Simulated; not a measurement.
Input:

Input:
```yaml
crystal:
  lattice:
    - [2.7451520964, 0.0, 0.0]
    - [0.0, 4.4764237271, 0.0]
    - [0.0, 0.0, 4.7945929672]
  atoms:
    - { symbol: Mo, position: [0.0, 0.0, 0.1581624406] }
    - { symbol: Pt, position: [0.5, 0.5, 0.3387756686] }
    - { symbol: Pt, position: [0.5, 0.0, 0.6569547476] }
    - { symbol: Pt, position: [0.0, 0.5, 0.8461071431] }
kpoints:
  mp_grid: { grid: [15, 9, 9] }
basis: { xc_grid: 2 }
hamiltonian:
  xc: lda
  pseudopotentials: { kind: paw }
scf:
  occupations: { method: gaussian, width: 0.1 }
relax:
  f_tol: 0.002
  max_steps: 60
  cell: { stress_tol: 0.015 }
output: { eigenvalues: true }
```

Output (shortened):

```
Pseudopotential: Mo, paw, valence charge 14
Pseudopotential: Pt, paw, valence charge 18
Functional definition: SPW92
Crystal: 4 atoms, lattice volume = 58.918 Å³
Basis set: ecut = 420 eV, 1151 PW (Γ), exchange–correlation on 40×60×72 points (8 copies of the dense FFT grid, shifted against one another)
Bands: 41, of which v1, the nominal top of the filled ones, is band 34 counted from 1 (33 counted from 0)
Symmetry: 4 space group operations
Space group: Pmm2 (ITA 25), of the structure as read, at distance tolerance 3.9e-5 Å
k-points: 200 of 1215 (time reversal used)
SCF 1 converged in 6 iterations: F = -41578.642920 eV  dr2 = 4.25e-8
relax step   1: F+E_penalty+E_count = -41578.64292012 eV  Δ(F+E_penalty+E_count) = +0.000e0 eV  max|allowed force component| = 3.890e-2 eV/Å  Δτ_max = 0.0000 Å  P = -0.026 GPa  Ω = 58.918 Å³  (6 SCF iters, dr2 threshold 1.00e-7 eV, accepted)
Crystal: 4 atoms, lattice volume = 58.893 Å³
SCF 2 converged in 6 iterations: F = -41578.643106 eV  dr2 = 1.41e-10
relax step   2: F+E_penalty+E_count = -41578.64310608 eV  Δ(F+E_penalty+E_count) = -1.860e-4 eV  max|allowed force component| = 3.359e-2 eV/Å  Δτ_max = 0.0037 Å  P = +0.068 GPa  Ω = 58.893 Å³  energy of the carried Pulay correction = +6.615e-6 eV  (6 SCF …
Crystal: 4 atoms, lattice volume = 58.913 Å³
SCF 3 converged in 6 iterations: F = -41578.643294 eV  dr2 = 5.31e-11
relax step   3: F+E_penalty+E_count = -41578.64329413 eV  Δ(F+E_penalty+E_count) = -1.881e-4 eV  max|allowed force component| = 1.558e-3 eV/Å  Δτ_max = 0.0018 Å  P = -0.024 GPa  Ω = 58.913 Å³  energy of the carried Pulay correction = +1.421e-6 eV  (6 SCF …
Crystal: 4 atoms, lattice volume = 58.906 Å³
SCF 4 converged in 6 iterations: F = -41578.643296 eV  dr2 = 4.78e-13
relax step   4: F+E_penalty+E_count = -41578.64329631 eV  Δ(F+E_penalty+E_count) = -2.179e-6 eV  max|allowed force component| = 3.590e-4 eV/Å  Δτ_max = 0.0001 Å  P = +0.013 GPa  Ω = 58.906 Å³  energy of the carried Pulay correction = +3.201e-6 eV  (6 SCF …
Crystal: 4 atoms, lattice volume = 58.906 Å³
SCF 5 converged in 9 iterations: F = -41578.643296 eV  dr2 = 2.35e-17
relax step   5: F+E_penalty+E_count = -41578.64329617 eV  Δ(F+E_penalty+E_count) = +1.438e-7 eV  max|allowed force component| = 3.609e-4 eV/Å  Δτ_max = 0.0000 Å  P = +0.013 GPa  Ω = 58.906 Å³  stress off target by 1.51e-2 GPa  SCF on the basis re-selected at …
Crystal: 4 atoms, lattice volume = 58.908 Å³
SCF 6 converged in 8 iterations: F = -41578.643296 eV  dr2 = 1.83e-15
relax step   6: F+E_penalty+E_count = -41578.64329566 eV  Δ(F+E_penalty+E_count) = +5.047e-7 eV  max|allowed force component| = 6.408e-5 eV/Å  Δτ_max = 0.0000 Å  P = +0.000 GPa  Ω = 58.908 Å³  energy of the carried Pulay correction = -6.212e-7 eV  (8 SCF …
Crystal: 4 atoms, lattice volume = 58.908 Å³
SCF 7 converged in 9 iterations: F = -41578.643296 eV  dr2 = 1.66e-14
relax step   7: F+E_penalty+E_count = -41578.64329612 eV  Δ(F+E_penalty+E_count) = -4.572e-7 eV  max|allowed force component| = 6.384e-5 eV/Å  Δτ_max = 0.0000 Å  P = +0.000 GPa  Ω = 58.908 Å³  stress off target by 1.89e-3 GPa  SCF on the basis re-selected at …
SCF converged after 9 iterations
Stability not checked: this state was not tested for a lower state beside it, because too few of the mixer's solves of this state at the end of the SCF gave a …
Free energy (F): -41578.643296 eV
Harris-Foulkes:  -41578.643296 eV  (|F-HF|=0.00e0)
Internal energy: -41578.623989 eV  (E = F + TS)
E sigma→0 (E₀):  -41578.633643 eV
Entropy (-TS):   -0.019307 eV (-4.827 meV/atom)
Fermi energy:    23.682607 eV
--- Per-component energies (eV) ---
  E_band       = -418.967992
  E_kinetic    = 2361.349567
  E_local      = -5163.330864  (includes V_loc(G=0)·N_el)
  E_nonlocal   = 765.895341
  E_hartree    = 1895.223965
  E_xc         = -966.912230
  E_vxc        = -1141.191034  (∫ρ·V_xc dr)
  E_paw        = -30622.046880  (= ΣΔE_a)
  E_vpaw       = -1032.139460  (= ΣTr[D̂ρ^β])
  E_aug_tail   = 0.000532  (compensation charges beyond the density's cutoff)
  E_ewald      = -9850.667845
  E_core_change = 1.864425  (= ΣΔE_core)
  E_smearing   = -0.019307  (= −TS)
  E_closure    =  0.000000  (closes the sum)
  Σ components = -41578.643296   (vs F -41578.643296, Δ=0.00e0)
--- Forces (eV/Å), atoms counted from 1 ---
  atom   1  Mo     0.00000000     0.00000000     0.00006384
  atom   2  Pt     0.00000000     0.00000000    -0.00002557
  atom   3  Pt     0.00000000     0.00000000    -0.00002061
  atom   4  Pt     0.00000000     0.00000000    -0.00001766
  max |Σ_I F_I| component: 1.28e-9 eV/Å
--- Stress (GPa, compression-positive) ---
       -0.000012       0.000000       0.000000
        0.000000       0.001893       0.000000
        0.000000       0.000000      -0.000664
  P = ⅓ Tr σ = 0.0004 GPa (0.004 kbar)
--- Band table (eV; the first three rows and the last of 200) ---
  k-point 0: bands = ["-75.4644", "-75.2626", "-75.2417", "-37.6705", "-29.7151", "-29.7032", "-29.5089", "-29.4822", "-29.4024", "-29.2838", "-29.2324", "-29.2077", "-29.1433", "-11.8708", "-11.8196", "-11.2339", "13.4005", "16.1354", "16.4977", "17.2424", …
  k-point 1: bands = ["-75.4643", "-75.2627", "-75.2416", "-37.6707", "-29.7137", "-29.6934", "-29.5110", "-29.4812", "-29.4012", "-29.2944", "-29.2332", "-29.2070", "-29.1437", "-11.8709", "-11.8223", "-11.2341", "13.5128", "16.2170", "16.5275", "17.2443", …
  k-point 2: bands = ["-75.4641", "-75.2629", "-75.2416", "-37.6712", "-29.7100", "-29.6661", "-29.5164", "-29.4784", "-29.3980", "-29.3240", "-29.2353", "-29.2054", "-29.1447", "-11.8711", "-11.8291", "-11.2346", "13.8385", "16.3815", "16.6221", "17.2600", …
  k-point 199: bands = ["-75.4504", "-75.2411", "-75.2381", "-37.5646", "-29.7162", "-29.6754", "-29.6655", "-29.5670", "-29.4253", "-29.3840", "-29.3461", "-29.3391", "-29.2418", "-12.1273", "-11.7736", "-11.7173", "16.2913", "16.3389", "16.6318", "16.8787", …
--- Relaxed structure (5 steps of the walk, 5 accepted, 2 SCFs on fresh bases) ---
  F+E_penalty+E_count = -41578.64329612 eV   max|allowed force component| = 6.384e-5 eV/Å   (the final SCF, on the basis selected at the relaxed cell)
  cell:  # Å, volume = 58.9083 Å³
    - [2.740006980912535, 0.0, 0.0]
    - [0.0, 4.477685402551405, 0.0]
    - [0.0, 0.0, 4.801437057144834]
  atoms:
    - { symbol: Mo, position: [0.0, 0.0, 0.15859581473705378] }
    - { symbol: Pt, position: [0.5, 0.5, 0.3385364136163621] }
    - { symbol: Pt, position: [0.5, 0.0, 0.6569161653274945] }
    - { symbol: Pt, position: [0.0, 0.5, 0.84595160621909] }
```

Cost: roughly 5 core-minutes on shared cores.

The workflow started from a Materials Project entry (that database holds measured and hypothetical structures alike); the Crystallography Open Database copy checked does not list it. With Mo and Pt taken as one species the cell has the higher symmetry P6_3/mmc, so it may be an ordered model of a mixed-site phase. Whether it is the stable phase at ambient conditions was not checked. The cell was relaxed with LDA under the symmetry of its start; whether a distortion lowers the energy is not shown. The run is not spin-polarised. Scalar-relativistic: spin–orbit coupling is off unless named, which matters more the heavier the elements.

Potentials: the later of the program's two PAW sets.

The program is a plane-wave DFT code.
